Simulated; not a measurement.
CrO2 (rutile), relaxed with r²SCAN (plane waves, PAW): a = 4.404 Å, b = 4.404 Å, c = 2.912 Å, α = 90.00°, β = 90.00°, γ = 90.00°.

| Item | Result |
|---|---|
| ΔH_f (eV/atom) | -2.16 |
| B₀ by P(V) fit (GPa) | 251 |
| spin order and moments (μB) | ferromagnetic; net 0.67 per atom; largest site about 2.2 |

Problem. The same phase is relaxed and computed with PBE in the same code. What are the cell and these values now?

Solution. a = 4.444 Å, b = 4.444 Å, c = 2.922 Å, α = 90.00°, β = 90.00°, γ = 90.00°.

- ΔH_f (eV/atom) = -1.89
- B₀ by P(V) fit (GPa) = 228
- spin order and moments (μB) = ferromagnetic; net 0.67 per atom; largest site about 2.1

Spin orders computed, not proven ground states: CrO2, rutile with r²SCAN ferromagnetic; CrO2, rutile with PBE ferromagnetic. All cells were relaxed under the symmetry of their starts (and spin orders); stability against distortions was not tested throughout. No Hubbard U is applied.

Potentials: the later of the program's two PAW sets.

The program is a plane-wave DFT code.

Formation energies count from the lowest solids of the elements computed at the same level, not from gases.
